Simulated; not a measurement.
Sr2Sb in space group I4/mmm (No. 139; Sr on 4c, Sr on 4e, Sb on 4e) at seven volumes, DFT-PBE with PAW potentials, shape and atoms relaxed at each. One row is withheld.

```csv
V (Å³/atom),P (GPa)
34.564,3.11
35.703,1.91
36.843,0.88
37.982,0.00
39.122,-0.77
40.261,-1.39
41.400,?
```

Fit the shown pressures and predict the withheld one.

P = (3/2)B₀(x^(7/2) − x^(5/2))[1 + (3/4)(B′ − 4)(x − 1)] with x = (V₀/V)^(2/3). Least squares on the six rows gives V₀ = 37.979 Å³/atom, B₀ = 27.1 GPa, B′ = 4.21. At V = 41.400, x = 0.9441 and P = -1.95 GPa. The run itself gave -1.92 GPa.

The workflow started from an entry of the Crystallography Open Database (COD). Whether it is the stable phase at ambient conditions was not checked. The cell was relaxed with PBE under the symmetry of its start; whether a distortion lowers the energy is not shown. Scalar-relativistic: spin–orbit coupling is off unless named, which matters more the heavier the elements.

Potentials: the later of the program's two PAW sets.
